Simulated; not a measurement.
Data:

MgRh:
```xyz
2
Lattice="3.1223 0.0000 0.0000 0.0000 3.1223 0.0000 0.0000 0.0000 3.1223" Properties=species:S:1:pos:R:3 pbc="T T T"
Rh     1.5612     1.5612     1.5612
Mg     0.0000     0.0000     0.0000
```

This is the PBE-relaxed structure.

**Question.** All from plane-wave PAW PBE, unless another level is named. Estimate the density of states at the Fermi level.

**Answer.** 0.50 states/eV per atom (mean over ±0.08 eV).

**Question.** Give the formation energy from the elements (no fitted shifts).

**Answer.** -0.44 eV/atom.

Space group Pm-3m (CsCl type). The workflow started from an entry of the Crystallography Open Database (COD). Whether it is the stable phase at ambient conditions was not checked. The cell was relaxed with PBE under the symmetry of its start; its stability against distortions is not shown here. No spin polarisation was allowed. The references are the lowest solids computed at this level, not always the standard phases. Scalar-relativistic: spin–orbit coupling is off unless named, which matters more the heavier the elements.

Potentials: the later of the program's two PAW sets.
